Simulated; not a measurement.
HfO2 in space group Pbca (No. 61; Hf on 8c, O on 8c, O on 8c) under volume change, PBEsol (plane waves, PAW), shape and atoms relaxed at each volume.

| V (Å³/atom) | E − E(relaxed) (meV/atom) | P (GPa) | gap on the k-mesh (eV) |
|---|---|---|---|
| 9.964 | 71.9 | 24.61 | 4.54 |
| 10.293 | 30.8 | 15.61 | 4.48 |
| 10.621 | … | … | … |
| 10.950 | 0.0 | 0.00 | 4.23 |
| 11.278 | 6.8 | -6.51 | 4.12 |
| 11.607 | 26.1 | -12.13 | 4.02 |
| 11.935 | … | … | … |

### Question
What belongs in the gaps?

### Answer

- 11.935, E − E(relaxed) (meV/atom): 55.9
- 11.935, P (GPa): -16.79
- 11.935, gap on the k-mesh (eV): 3.95
- 10.621, E − E(relaxed) (meV/atom): 7.4
- 10.621, P (GPa): 7.38
- 10.621, gap on the k-mesh (eV): 4.36

### Question
What does a third-order Birch–Murnaghan fit give for V₀, B₀ and B′?

### Answer
V₀ = 10.95 Å³/atom, B₀ = 226 GPa, B′ = 3.1.

### Question
What slope does a straight-line fit of the gap against ln V give over all seven volumes, and what mean response to pressure follows with B₀?

### Answer
dE_g/d ln V ≈ -3.5 eV, so dE_g/dP = −(dE_g/d ln V)/B₀ ≈ 15 meV/GPa (for the gap sampled on this mesh). This is a mean over the whole range; the rows next to equilibrium give a steeper slope.

The workflow started from a Materials Project entry (that database holds measured and hypothetical structures alike); the Crystallography Open Database files this formula in space group No. 61, but the cells were not matched. It is not the phase usual at ambient conditions (monoclinic, space group No. 14). The cell was relaxed with PBEsol under the symmetry of its start; whether a distortion lowers the energy is not shown. The run is not spin-polarised. Scalar-relativistic: spin–orbit coupling is off unless named, which matters more the heavier the elements.

Potentials: the later of the program's two PAW sets.
